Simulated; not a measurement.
CaAs$_{2}$Ru$_{2}$ in space group I4/mmm (No. 139; Ca on 2a, As on 4e, Ru on 4d) at seven volumes, PBE (plane waves, PAW), shape and atoms relaxed at each. One row is withheld.

```csv
V (Å³/atom),P (GPa)
16.785,11.99
17.338,7.09
17.891,?
18.445,0.00
18.998,-2.44
19.551,-4.23
20.105,-5.34
```

Q: Fit the shown pressures and predict the withheld one.

A: P = (3/2)B₀(x^(7/2) − x^(5/2))[1 + (3/4)(B′ − 4)(x − 1)] with x = (V₀/V)^(2/3). Least squares on the six rows gives V₀ = 18.439 Å³/atom, B₀ = 89.4 GPa, B′ = 7.90. At V = 17.891, x = 1.0203 and P = 3.04 GPa. The run itself gave 3.15 GPa.

The first step of the workflow began from a Materials Project structure, measured or hypothetical; the Crystallography Open Database copy checked does not list it. Whether it is the stable phase at ambient conditions was not checked. Symmetry was held in the PBE relaxation; of distortions, only those at the zone centre were tested. The run is not spin-polarised.

Potentials: the later of the program's two PAW sets.
